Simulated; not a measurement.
hypothetical AlP (space group P6_422)

```cif
data_Al3P3
_chemical_formula_sum 'Al3 P3'
_space_group_name_H-M_alt 'P6422'
_space_group_IT_number 181
_space_group_name_Hall 'P 64 2 (0 0 2)'
_cell_length_a 3.85085
_cell_length_b 3.85085
_cell_length_c 8.69026
_cell_angle_alpha 90.000
_cell_angle_beta 90.000
_cell_angle_gamma 120.000
loop_
_atom_site_label
_atom_site_type_symbol
_atom_site_symmetry_multiplicity
_atom_site_Wyckoff_symbol
_atom_site_fract_x
_atom_site_fract_y
_atom_site_fract_z
_atom_site_occupancy
Al1 Al 3 c 0.50000 0.00000 0.00000 1
P1 P 3 d 0.50000 0.00000 0.50000 1
```

The volume is varied about the relaxed value V₀ at fixed cell shape. Symmetry pins the atoms to their sites.

Computed with PBE (plane waves to 420 eV, PAW, scalar-relativistic). k mesh 10×10×4 (Γ-centred), Fermi-Dirac smearing 0.05 eV. E stands for the smeared free energy. With the shape held, the modulus is that of even scaling; a crystal free to change shape is softer. AlP was placed on the given prototype; in this space group it isn't among the measured cells at hand, so it is a hypothetical phase, unless it forms under other conditions; the measured ambient cells at hand have space group No. 216. AlP was relaxed with its symmetry unable to fall. The relaxation of AlP began in P3_121 and ended in this group. The zero of ΔE is the relaxed starting cell.

| V (Å³/atom) | ΔE (meV/atom) |
|---|---|
| 16.740 | 63.6 |
| 17.051 | 42.8 |
| 17.360 | 26.6 |
| 17.671 | 14.5 |
| 17.981 | 6.2 |
| 18.290 | 1.5 |
| 18.601 | 0.0 |
| 18.911 | 1.4 |
| 19.221 | 5.6 |
| 19.531 | 12.2 |
| 19.841 | 21.0 |
| 20.151 | 31.9 |
| 20.461 | 44.8 |

Q: What is the fitted pressure derivative B₀′?

A: 4.2.

Q: What bulk modulus at fixed cell shape B₀ follows from a third-order Birch-Murnaghan fit?

A: 91.1 GPa. Check by three points about V = 18.601 Å³/atom, step 0.310: d²E/dV² ≈ (1.5 − 2·0.0 + 1.4) meV / 0.310² = 0.0302 eV/Å⁶, and V·d²E/dV² × 160.2 = 89.9 GPa.

(Under strain, the slope of the energy per volume gives the stress and its curvature an elastic modulus.)
